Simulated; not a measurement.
## Calculated with an electronic-structure code: K₂ReBr₅, settings compared

The input file (plane waves):

```yaml
crystal:
  lattice:
    - [-0.017768, 5.271837, 5.253063]
    - [5.251468, 0.005417, 5.229878]
    - [5.271202, 5.268386, -0.014317]
  atoms:
    - { symbol: Re, position: [0.985171, 0.003258, 0.954596], spin: 1.0 }
    - { symbol: Br, position: [0.773093, 0.228873, 0.218858] }
    - { symbol: Br, position: [0.259037, 0.777474, 0.759566] }
    - { symbol: Br, position: [0.752165, 0.202695, 0.769488] }
    - { symbol: Br, position: [0.312448, 0.215046, 0.752674] }
    - { symbol: Br, position: [0.769146, 0.777133, 0.173287] }
    - { symbol: K, position: [0.222597, 0.248823, 0.275361] }
    - { symbol: K, position: [0.818651, 0.734576, 0.703443] }
kpoints:
  mp_grid: { grid: [3, 3, 3], shift: [0.0, 0.5, 0.5] }
magnetization:
  spin_polarized: true
scf:
  occupations: { method: cold, width: 0.1447 }
hamiltonian:
  pseudopotentials: { kind: paw }
  xc: pbe
basis:
  ecutwfc: 420
output:
  forces: true
  stress: true
  eigenvalues: true
  write_density: true
  write_potential: true
  elf: true
  volumetric_format: npy
```

Launch command:

```bash
dft run input.yaml --threads 1 --pin off --max-ram 2560MiB --backend cpu --events-out ev --progress --plain --runs-dir out
```

Origin of the cell: a cell with a point defect, so it need not be a known compound.

Output of this run (shortened):

```
SCF iter   1: F=—  HF=-27866.029654 eV  Δρ=2.66e-2  dr2=9.95e0  dr2_m=2.09e-1  M=1.999 μB ∫|m|=2.039 μB
SCF iter   2: F=—  HF=-27865.609985 eV  Δρ=1.81e-2  dr2=5.25e0  dr2_m=1.03e-1  M=2.000 μB ∫|m|=2.054 μB  defer=81
SCF iter   3: F=—  HF=-27864.411275 eV  Δρ=4.10e-3  dr2=4.73e-1  dr2_m=2.63e-3  M=2.000 μB ∫|m|=2.108 μB  defer=81
SCF iter   4: F=—  HF=-27864.320624 eV  Δρ=1.80e-3  dr2=1.11e-1  dr2_m=1.11e-3  M=2.000 μB ∫|m|=2.120 μB  defer=72
SCF iter   5: F=—  HF=-27864.305361 eV  Δρ=8.63e-4  dr2=1.53e-2  dr2_m=3.49e-4  M=2.000 μB ∫|m|=2.125 μB  defer=72
[… 8 lines left out …]
SCF iter  14: F=—  HF=-27864.289385 eV  S|Δr|=    0.00e0  Δρ=1.66e-5  dr2=1.66e-6  dr2_m=1.68e-7  M=2.000 μB ∫|m|=2.128 μB  defer=69
SCF iter  15: F=—  HF=-27864.289386 eV  S|Δr|=    0.00e0  Δρ=1.29e-5  dr2=4.40e-7  dr2_m=1.10e-7  M=2.000 μB ∫|m|=2.128 μB  defer=69
SCF iter  16: F=—  HF=-27864.289386 eV  S|Δr|=    0.00e0  Δρ=4.23e-6  dr2=7.13e-8  dr2_m=1.22e-8  M=2.000 μB ∫|m|=2.128 μB
SCF iter  17: F=—  HF=-27864.289386 eV  S|Δr|=    0.00e0  Δρ=1.78e-6  dr2=1.29e-8  dr2_m=2.15e-9  M=2.000 μB ∫|m|=2.128 μB
SCF iter  18: F=-27864.289386 eV  HF=-27864.289386 eV  S|Δr|=    0.00e0  Δρ=8.27e-7  dr2=2.87e-9  dr2_m=4.65e-10  M=2.000 μB ∫|m|=2.128 μB
SCF 1 converged in 18 iterations: F = -27864.289386 eV  dr2 = 2.87e-9
this state was not tested for a lower state beside it, because cold or Methfessel-Paxton smearing, or corrected tetrahedra, fill the levels in a way that the test cannot read (fill_not_monotonic; see scf.lower_state_search)
SCF converged after 18 iterations
Magnetization: 2.0000 μB (35.0000 up, 33.0000 down)
Absolute magnetization: 2.1234 μB (∫|ρ↑−ρ↓|, with the PAW one-centre terms)
Spin contamination: 0.0084 ħ² per cell (⟨S²⟩ above its minimum at these occupations)
Per-site moments (μB) at R_I (Å): [(0.979938, 0.912043), (0.043551, 1.071241), (0.054845, 0.937238), (0.051119, 0.912043), (0.009673, 1.198968), (0.032459, 0.957316), (0.003669, 1.471043), (0.004675, 1.440902)]
Free energy (F): -27864.289386 eV
Harris-Foulkes:  -27864.289386 eV  (|F-HF|=2.80e-9)
Internal energy: -27864.269163 eV  (E = F + TS)
E sigma→0 (E₀):  -27864.282645 eV
Entropy (-TS):   -0.020223 eV (-2.528 meV/atom)
Fermi energy:    4.572653 eV
--- Per-component energies (eV) ---
  E_band       = -707.856139
  E_kinetic    = 1722.138170
  E_local      = -5261.292357  (includes V_loc(G=0)·N_el)
  E_nonlocal   = 430.967769
  E_hartree    = 1905.856692
  E_xc         = -1996.074189
  E_vxc        = -1150.747857  (∫ρ·V_xc dr)
  E_paw        = -21457.841615  (= ΣΔE_a)
  E_vpaw       = -260.634472  (= ΣTr[D̂ρ^β])
  E_aug_tail   = -0.000084  (compensation charges beyond the density's cutoff)
  E_ewald      = -3208.023550
  E_smearing   = -0.020223  (= −TS)
[… 6 lines left out …]
  atom   4  Br     0.219692    -4.560298     0.357052
  atom   5  Br     0.275715    -0.675029    -1.100852
  atom   6  Br     0.023401     0.488413    -2.758408
  atom   7  K     -0.103610    -0.028218     0.065441
  atom   8  K      0.061080    -0.014085    -0.130507
  max |Σ_I F_I| component: 1.04e-5 eV/Å
--- Stress (GPa, compression-positive) ---
        3.822902      -0.811096      -0.159336
       -0.811096       4.963111       0.069016
       -0.159335       0.069016       2.908243
  P = ⅓ Tr σ = 3.8981 GPa (38.981 kbar)
```

The same input was run again with these changes:

1. `magnetization` { spin_polarized: true } → { spin_polarized: true } (starts: ferro); `basis.ecutwfc` 420 → "450 eV"; `scf.occupations.method` cold → fermi_dirac; `scf.occupations.width` 0.1447 → 0.005; typed moments: Re1 1, Br2 2, Br3 3, Br4 1, Br5 2, Br6 1, K7 1, K8 3
2. `basis.ecutwfc` 420 → "200 eV"; `hamiltonian.hubbard` default → { sites: [{ species: Re, l: d, u_eff: 5.0 }], double_counting: amf }
3. `crystal.symmetry` default → { detect: false }
4. `scf.max_iter` default → 3

```json
{"run": "base", "end": "converged", "SCF iterations": "18", "P (GPa)": "3.90", "max force component (eV/Å)": "4.560", "moment (μB)": "2.00", "ΔE(σ→0) (meV/atom)": "0"}
{"run": "1", "end": "converged", "SCF iterations": "20", "P (GPa)": "3.95", "max force component (eV/Å)": "4.602", "moment (μB)": "2.00", "ΔE(σ→0) (meV/atom)": "-0.58"}
{"run": "2", "end": "converged", "SCF iterations": "101", "P (GPa)": "5.11", "max force component (eV/Å)": "5.561", "moment (μB)": "2.00", "ΔE(σ→0) (meV/atom)": "–"}
{"run": "3", "end": "converged", "SCF iterations": "18", "P (GPa)": "3.90", "max force component (eV/Å)": "4.560", "moment (μB)": "2.00", "ΔE(σ→0) (meV/atom)": "0.00"}
{"run": "4", "end": "SCF not converged", "SCF iterations": "3", "P (GPa)": "–", "max force component (eV/Å)": "–", "moment (μB)": "–", "ΔE(σ→0) (meV/atom)": "–"}
```

Energies are compared only where functional, datasets, charge and starting cell are the same.

Not properties of the system: run 2 (too coarse or loose: `basis.ecutwfc` = "200 eV").

Caveats of the base run: no spin-orbit coupling, though heavy elements are present; one start, so the magnetic state may not be the lowest; the k mesh is coarse if the cell is a metal.

Run 1: typed moments were cut to what the open shells hold.
Run 2: the cutoff lies below the datasets' advice.

Time of the base run: 55 s on 1 thread of Intel(R) Xeon(R) Platinum 8488C (Sapphire Rapids), on a shared host, peak memory 0.69 GiB, from the program's own first density.
